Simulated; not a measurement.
A starting guess for Au:

```yaml
crystal:
  lattice:
    - [0.00000, 2.04000, 2.04000]
    - [2.04000, 0.00000, 2.04000]
    - [2.04000, 2.04000, 0.00000]
  atoms:
    - { symbol: Au, position: [0.00000, 0.00000, 0.00000] }
```

### Question
What pressure does PBE (plane waves, PAW) find here?

### Answer
9.3 GPa.

### Question
Cell and atoms are relaxed under the start's symmetry. What changes?

### Answer
The volume grows by 5.8 % and the energy changes by -27 meV/atom; space group Fm-3m. Structure at the end of this first relaxation, on a 14×14×14 k-mesh:
```yaml
crystal:
  lattice:
    - [0.00000, 2.07845, 2.07845]
    - [2.07845, 0.00000, 2.07845]
    - [2.07845, 2.07845, 0.00000]
  atoms:
    - { symbol: Au, position: [0.00000, 0.00000, 0.00000] }
```

The PBE relaxation kept the symmetry of its start. Scalar-relativistic: spin–orbit coupling is off unless named, which matters more the heavier the elements.

Potentials: the later of the program's two PAW sets.
